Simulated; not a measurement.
# ScC$_{2}$: course of a relaxation

Level of theory: DFT PBE, scalar-relativistic, plane waves, PAW. Settings: 420 eV cutoff, 18×18×12 k-mesh, Gaussian smearing of 0.10 eV, no spin polarisation.

What was changed in ScSi2: Si → C on all its sites, cell and atoms relaxed.

Command:

```bash
dft run input.yaml --threads 1 --pin off --max-ram 2560MiB --backend cpu --events-out ev --progress --plain --runs-dir out
```

Input:

```yaml
crystal:
  lattice:
    - [2.7691676562, 0.0, 0.0]
    - [-1.3845838281, 2.3981695376, 0.0]
    - [0.0, 0.0, 3.7991155765]
  atoms:
    - { symbol: Sc, position: [0.0, 0.0, 0.0] }
    - { symbol: C, position: [0.3333333333, 0.6666666667, 0.5] }
    - { symbol: C, position: [0.6666666667, 0.3333333333, 0.5] }
basis:
  ecutwfc: 420
kpoints:
  mp_grid: { grid: [18, 18, 12] }
hamiltonian:
  xc: pbe
scf:
  occupations: { method: gaussian, width: 0.1 }
output:
  forces: true
  stress: true
  eigenvalues: true
  write_density: true
  write_potential: true
  elf: true
  volumetric_format: npy
relax:
  adjacent_minimum: "off"
  f_tol: 0.01
  max_steps: 60
  cell: { stress_tol: 0.1 }
```

F is the free energy. Steps run on the plane waves of an earlier cell, but the last one, and at times one on the way, on a freshly chosen basis, so a repeated geometry can differ a little in energy.

Steps:

```tsv
step	F − F(1) (eV)	largest force component (eV/Å)	V (Å³/atom)	P (GPa)
1	0.0000	0.000	8.410	0.44
2	-0.0001	0.000	8.417	0.17
3	-0.0001	0.000	8.421	-0.03
4	-0.0002	0.000	8.421	-0.03
```

Relaxed structure:

```xyz
3
Lattice="2.7730 0.0000 0.0000 -1.3865 2.4014 0.0000 0.0000 0.0000 3.7939" Properties=species:S:1:pos:R:3 pbc="T T T"
Sc    0.0000    0.0000    0.0000
C     0.0000    1.6010    1.8970
C     1.3865    0.8005    1.8970
```

It takes space group P6/mmm (No. 191, hexagonal). The conventional cell has a = 2.773 Å, b = 2.773 Å, c = 3.794 Å, α = 90.00°, β = 90.00°, γ = 120.00°. Around Sc (site symmetry 6/mmm) lie 12 C at 2.48 Å and 6 Sc at 2.77 Å. Around C (site symmetry -6m2) lie 3 C at 1.60 Å.

The run converged. Time: 27 s on 1 thread of Intel(R) Xeon(R) Platinum 8488C (Sapphire Rapids), with other jobs on the host, peak memory 0.46 GiB.